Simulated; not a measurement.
NiCl2:
```
CELL_PARAMETERS angstrom
      1.70892     0.98664     6.13723
     -1.70892     0.98664     6.13723
      0.00000    -1.97329     6.13723
ATOMIC_POSITIONS crystal
  Ni 0.00000 0.00000 0.00000
  Cl 0.26346 0.26346 0.26346
  Cl 0.73654 0.73654 0.73654
```
The run started spin-polarised and ended ferromagnetic.

Relaxed with PBEsol. Independent-particle spectrum: no excitons, no local fields, no scissors shift; 0.1 eV broadening; ε₁ of the summed bands alone.

Tabulate the dielectric function from the unnamed program at the PBEsol level (PAW).



```tsv
E (eV)	ε₁ xx	ε₂ xx	ε₁ zz	ε₂ zz
0.0	6.05	0.00	4.49	0.00
0.5	6.20	0.00	4.55	0.00
1.0	6.92	0.00	4.87	0.00
1.5	8.75	3.66	4.51	1.34
2.0	3.80	3.97	3.91	0.88
2.5	5.38	0.04	4.53	0.01
3.0	6.54	5.20	5.80	0.81
3.5	3.28	3.35	5.20	1.86
4.0	3.72	3.05	5.08	2.34
4.5	3.13	2.91	3.68	2.20
5.0	2.25	1.41	2.99	1.70
5.5	3.69	0.74	3.95	1.38
6.0	5.08	2.04	3.28	1.99
6.5	5.17	1.89	4.00	0.71
7.0	5.05	4.16	4.64	1.64
7.5	3.45	3.93	5.04	2.25
8.0	3.46	2.51	5.08	2.98
8.5	4.12	4.11	4.47	4.82
9.0	3.38	4.83	3.50	4.35
9.5	2.67	4.78	2.71	4.19
10.0	2.27	5.29	3.30	4.88
10.5	0.69	5.68	2.16	5.02
11.0	0.24	4.49	0.66	5.71
11.5	-0.70	3.77	-0.30	4.14
12.0	-0.10	3.64	-0.24	3.92
```

From ε at 2.0 eV (xx: 3.80 + 3.97i), find n, k, the normal reflectivity and the absorption coefficient.

n = 2.16, k = 0.921, R = 20 %, α = 2kE/ħc = 190000 cm⁻¹.

With all bands, ε∞ without local fields is 6.13 (xx = yy), 4.57 (zz). DFPT, with local fields, gives 5.86 (xx = yy), 3.06 (zz).

Space group R-3m. The first step of the workflow began from a Materials Project structure, measured or hypothetical; the Crystallography Open Database files this formula in space group No. 166, but the cells were not matched. Its standing as an ambient phase is unchecked. The PBEsol relaxation kept the symmetry of its start; of distortions, only those at the zone centre were tested. Magnetic state: ferromagnetic, chosen from 4 collinear starts compared on coarse meshes (ties went to the first, and starts can fall back to one state), not a proven ground state; ferromagnetic layers stacked antiferromagnetically came out marginally lower, in effect a tie. No Hubbard U is applied. A crystal of weakly bound layers computed without a dispersion correction: the cell and the soft elastic constants depend strongly on that.

Potentials: the later of the program's two PAW sets.
